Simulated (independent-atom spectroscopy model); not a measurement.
# FeSbS: photoelectron survey

Material: FeSbS, density 6.996 g/cm³ (from a cell in the Crystallography Open Database). Simulated survey. Each area is atoms × Dirac-Hartree-Slater cross section × dipole angular factor (unpolarised light) × TPP-2M mean free path, with flat transmission and tabulated elemental binding energies, so there are no chemical shifts. The TPP-2M gap parameter is set to 0, which shortens the paths if the solid is an insulator. Listed are full shells bound by more than 14 eV, with kinetic energy above 150 eV and area above 1 % of the strongest (a doublet is listed only if both partners pass the cuts on binding and kinetic energy, and then whole if its stronger partner passes 1 %); Auger lines and the 2s levels of N, O and F are left out, and shallow levels are bands in real solids.

Conditions: photon energy 1486.7 eV, 54.7° between source and analyser.

```
binding energy (eV)  assignment  relative intensity
               32.1    Sb 4d5/2                15.7
               33.3    Sb 4d3/2                10.9
               52.7       Fe 3p                13.9
               91.3       Fe 3s                 6.1
               95.6       Sb 4p                23.7
              153.2       Sb 4s                 6.8
              162.5     S 2p3/2                 8.7
              163.6     S 2p1/2                 4.5
              230.9        S 2s                11.0
              528.2    Sb 3d5/2               100.0
              537.5    Sb 3d3/2                68.7
              706.8    Fe 2p3/2                56.0
              719.9    Fe 2p1/2                28.7
              766.4    Sb 3p3/2                49.9
              812.7    Sb 3p1/2                23.1
              844.6       Fe 2s                21.3
              940.0       Sb 3s                14.3
```

Question: How do the shares of the listed intensity compare with the atomic fractions?

Answer: Sb: 67.6 % of the intensity, 33.3 % of the atoms; Fe: 27.2 % of the intensity, 33.3 % of the atoms; S: 5.2 % of the intensity, 33.3 % of the atoms. Subshell cross sections and mean free paths differ from peak to peak.
